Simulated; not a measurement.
A distorted cell of NbAs (NbAs type, space group I4_1md):

```
NbAs
1.0
   -1.69133     1.69133     5.75391
    1.69133    -1.69133     5.75391
    1.69133     1.69133    -5.75391
Nb As
2 2
Cartesian
  0.00000   0.00000  11.49633
  0.00000   1.69133   2.86547
  0.00000   0.00000   4.79873
  1.69133   0.00000   1.92178
```

All values below come from r2SCAN (plane waves to 500 eV, PAW, scalar-relativistic). k mesh 19×19×19 (Γ-centred), Fermi-Dirac smearing 0.05 eV. Energies are smeared free energies. Stress and pressure are positive under compression. At this level the bands of NbAs touch or barely overlap. NbAs is run without spin polarisation. NbAs was relaxed with its symmetry unable to fall. Relaxed NbAs has the space group of a phase filed in the COD or a table of measured cells, and wasn't matched to it further.

### Question
What is the stress tensor (GPa)?

### Answer
```
   13.9      0.0      0.0
    0.0     13.9      0.0
    0.0      0.0     11.8
```
The pressure, a third of the trace, is 13.2 GPa.

### Question
It is the relaxed cell scaled evenly to V/V₀ = 0.936, atoms relaxed where free. What is its energy relative to the relaxed cell?

### Answer
44 meV/atom.

(A scan under strain: stresses follow from slopes of the energy per volume, elastic moduli from its curvatures.)
